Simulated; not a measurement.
**K5BrCl4 in 3 trial structures**

K5BrCl4 was placed in 3 structures, taken from a database of computed structures, borrowed from other compounds or built from prototypes, and relaxed with PBEsol and then r2SCAN+rVV10, symmetry kept. Energies are static, from a final single point; gaps are the least over its mesh and special points. Computed values for non-magnetic cells; some structures come from databases, others from prototypes and may be hypothetical.

```tsv
start	ends in	volume (Å³/atom)	energy, r2SCAN+rVV10 (meV/atom)	gap, r2SCAN+rVV10 (eV)	shaken (PBEsol)
Zn5TeSe4 type (No. 119)	I-4m2	43.33	173	4.72	not tested
Sr5ZnCd4 type (No. 123)	P4/mmm	26.92	33	4.99	not tested
database cell R-3m (10 atoms)	R-3m	31.23	0	5.21	not tested
```
Energies count from the lowest cell; the last column tells what a randomly displaced small cell does when relaxed without symmetry, which tests only the distortions that fit it.

Of the symmetric cells the lowest is the one started from database cell R-3m (10 atoms), which ends in R-3m (No. 166), 33 meV an atom below the next (Sr5ZnCd4 type (No. 123)). Other structures, not tried here, could lie lower.

The cells in order of energy (the first three):
- database cell R-3m (10 atoms): R-3m, 31.23 Å³ an atom. Around K lie 6 Cl at 3.13 Å; around K lie 3 Cl at 3.13 Å and 3 Br at 3.24 Å; around Br lie 6 K at 3.24 Å; around Cl lie 6 K at 3.13 Å.
- Sr5ZnCd4 type (No. 123): P4/mmm, 26.92 Å³ an atom. Around K lie 4 Cl at 3.25 Å and 4 Br at 3.34 Å; around K lie 8 Cl at 3.25 Å; around Br lie 8 K at 3.34 Å; around Cl lie 8 K at 3.25 Å.
- Zn5TeSe4 type (No. 119): I-4m2, 43.33 Å³ an atom. K is surrounded by 2 Cl at 3.02 Å and 2 Br at 3.15 Å; K is surrounded by 4 Cl at 3.01 Å; Br is surrounded by 4 K at 3.15 Å; Cl is surrounded by 4 K at 3.01–3.02 Å; Cl is surrounded by 4 K at 3.01 Å.

The lowest symmetric cell:
```
K Br Cl
1.0
     2.22616    1.28528   18.19267
    -2.22616    1.28528   18.19267
     0.00000   -2.57055   18.19267
K Br Cl
5 1 4
Cartesian
  0.0000 0.0000 5.5334
  0.0000 0.0000 49.0446
  0.0000 0.0000 27.2890
  0.0000 0.0000 38.3524
  0.0000 0.0000 16.2256
  0.0000 0.0000 0.0000
  0.0000 0.0000 32.6340
  0.0000 0.0000 10.8778
  0.0000 0.0000 43.7002
  0.0000 0.0000 21.9440
```

The runs are scalar-relativistic, without spin-orbit coupling.

Wall times with 10 atoms in the input: PBEsol relaxation (3 runs), 21 to 67 s each; r2SCAN+rVV10 single point (3 runs), 20 s to 1.8 min each; r2SCAN+rVV10 relaxation (3 runs), 34 s to 3 min each. They ran on 4 threads of various Arm Neoverse and Intel Xeon processors. Launch command: `dft run input.yaml --threads 4 --pin off --max-ram 4608MiB --backend cpu --events-out ev --progress --plain --runs-dir out`. The times give a sense of scale, and aren't a controlled comparison. The hosts were shared, and the program was a development build.
